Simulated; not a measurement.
TePb (rock salt, Fm-3m) at seven volumes, the unnamed program at the PBE level (PAW), scaled uniformly. One row is withheld.

```json
[
 {"V (Å³/atom)": "32.240", "P (GPa)": "4.49"},
 {"V (Å³/atom)": "33.303", "P (GPa)": "2.74"},
 {"V (Å³/atom)": "34.366", "P (GPa)": "1.26"},
 {"V (Å³/atom)": "35.429", "P (GPa)": "0.00"},
 {"V (Å³/atom)": "36.491", "P (GPa)": "?"},
 {"V (Å³/atom)": "37.554", "P (GPa)": "-1.97"},
 {"V (Å³/atom)": "38.617", "P (GPa)": "-2.73"}
]
```

### Question
Fit the shown pressures and predict the withheld one.

### Answer
P = (3/2)B₀(x^(7/2) − x^(5/2))[1 + (3/4)(B′ − 4)(x − 1)] with x = (V₀/V)^(2/3). Least squares on the six rows gives V₀ = 35.430 Å³/atom, B₀ = 38.5 GPa, B′ = 4.49. At V = 36.491, x = 0.9805 and P = -1.06 GPa. The run itself gave -1.07 GPa.

Symmetry was held in the PBE relaxation. The volume moved by -29 % from the start of the relaxation. Spin–orbit coupling is left out wherever it is not named.

Potentials: the later of the program's two PAW sets.
